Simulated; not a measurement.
Li$_{2}$S:
```cif
data_Li2S
_chemical_formula_sum 'Li2 S1'
_space_group_name_H-M_alt 'P 1'
_space_group_IT_number 1
_cell_length_a 4.02370
_cell_length_b 4.02370
_cell_length_c 4.02370
_cell_angle_alpha 60.000
_cell_angle_beta 60.000
_cell_angle_gamma 60.000
loop_
_space_group_symop_operation_xyz
  'x, y, z'
loop_
_atom_site_label
_atom_site_type_symbol
_atom_site_fract_x
_atom_site_fract_y
_atom_site_fract_z
_atom_site_occupancy
Li1 Li 0.25000 0.25000 0.25000 1
Li2 Li 0.75000 0.75000 0.75000 1
S1 S 0.00000 0.00000 0.00000 1
```

Relaxed with r²SCAN.

**Question.** Give the optical modes at the zone centre with their infrared and Raman activity from DFPT, r²SCAN (plane waves, PAW).

**Answer.** Transverse frequencies, without the LO–TO term; a row sums one degenerate level.

```json
[
 {"ω (cm⁻¹)": "333", "degeneracy": "3", "IR ((D/Å)²/amu)": "25.67", "Raman (Å⁴/amu)": "0", "activity": "IR", "symmetry": "T1u"},
 {"ω (cm⁻¹)": "384", "degeneracy": "3", "IR ((D/Å)²/amu)": "0.00", "Raman (Å⁴/amu)": "7.0", "activity": "Raman", "symmetry": "T2g"}
]
```

**Question.** How high does the top mode go among those that the LO–TO term moves?

**Answer.** 469 cm⁻¹ for q along x.

Space group Fm-3m (anti-fluorite). The cell was relaxed with r²SCAN under the symmetry of its start; phonons on a q-mesh show no instability.

Potentials: the later of the program's two PAW sets.
